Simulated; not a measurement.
Q: Volume from PBEsol minus that from r²SCAN (% of the latter), each on its own relaxed cell (plane waves, PAW; no spin–orbit coupling, no Hubbard U), over 67 phases of the class «crystals with elements from indium on»: what sign and size do you expect?

A: Mean -2.1 %, median -1.7 %, mean absolute 2.1 %; eight in ten lie between -4.0 and -0.5 %, and 3 % are above zero.

Some cases that may be named, with their rank among the 67 from the lowest: Bi, A7 (α-As type) -6.2 % (rank 1); Sb, A7 (α-As type) -5.6 % (rank 2); TaW, rock salt -1.7 % (rank 34); Pt, R-3m (Pt on 6c, Pt on 6c, Pt on 6c) -1.7 % (rank 35); Mg3SnO, anti-perovskite 0.0 % (rank 66); BeSnN2, R-3m (Sn on 3b, Be on 3a, N on 6c) 0.1 % (rank 67).

The phases are those computed here (of each formula those with measured values and the lowest at some level), not a balanced benchmark, and neither functional is the truth. Pairs that end in unlike spin orders or unlike minima (c/a over 6 % apart, 30 % for weakly bound crystals), magnets with 4f shells, solids of gases and phases set aside for tests are left out.

3 of the phases carry moments, in the orders computed and without U.

Typed or built starts, not in the databases checked: TaW, rock salt; Pt, R-3m (Pt on 6c, Pt on 6c, Pt on 6c); Mg3SnO, anti-perovskite; BeSnN2, R-3m (Sn on 3b, Be on 3a, N on 6c). Not the usual ambient phase: Pt, R-3m (Pt on 6c, Pt on 6c, Pt on 6c). Unstable at this level: TaW, rock salt with PBEsol; TaW, rock salt with r²SCAN. All cells were relaxed under the symmetry of their starts (and spin orders); stability against distortions was not tested throughout. Named crystals with no word on spin ran without spin polarisation. Scalar-relativistic: spin–orbit coupling is off unless named, which matters more the heavier the elements.

Potentials: the earlier of the program's two PAW sets. The files were generated under PBE; for other functionals the program regenerates the frozen cores, and for LDA and PBEsol the local potential too.

The program is a plane-wave DFT code.
